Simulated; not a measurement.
This cell of hypothetical YbSi2 (fluorite) is off equilibrium:

```yaml
crystal:
  lattice:
    - [0.00000, 3.22867, 3.22867]
    - [3.22867, 0.00000, 3.22867]
    - [3.22867, 3.22867, 0.00000]
  atoms:
    - { symbol: Yb, position: [0.02003, 0.02003, 0.02003] }
    - { symbol: Si, position: [0.25000, 0.25000, 0.25000] }
    - { symbol: Si, position: [0.75000, 0.75000, 0.75000] }
```

The numbers are results of PBE (plane waves to 420 eV, PAW, scalar-relativistic), not measurements. k mesh 10×10×10 (Γ-centred), Fermi-Dirac smearing 0.05 eV. E stands for the smeared free energy. Compression counts positive. With partly filled bands, energies and forces of such displacements shift with the k mesh and the smearing. The PAW data are the program's earlier set. YbSi2 is run without spin polarisation. YbSi2 was placed on the fluorite prototype; in this space group it isn't among the measured cells at hand, so it is a hypothetical phase, unless it forms under other conditions. YbSi2 was relaxed with its symmetry unable to fall. The f-shell state is unchecked: a lower one may exist.

Question: Predict the force on every atom, in eV/Å.

Answer: 
```tsv
atom	Fx	Fy	Fz
Yb1	-1.213	-1.213	-1.213
Si2	0.810	0.810	0.810
Si3	0.403	0.403	0.403
```

Question: What is the stress tensor (GPa)?

Answer: 
```
    1.2      1.0      1.0
    1.0      1.2      1.0
    1.0      1.0      1.2
```
The pressure, a third of the trace, is 1.2 GPa.

Question: In it atom 1 sits (0.129, 0.129, 0.129) Å away from its relaxed site. What is its energy relative to the relaxed cell?

Answer: 228 meV/cell.

(For displaced atoms, the force is minus the slope of the energy, and its curvature is a force constant, which sets phonon frequencies.)
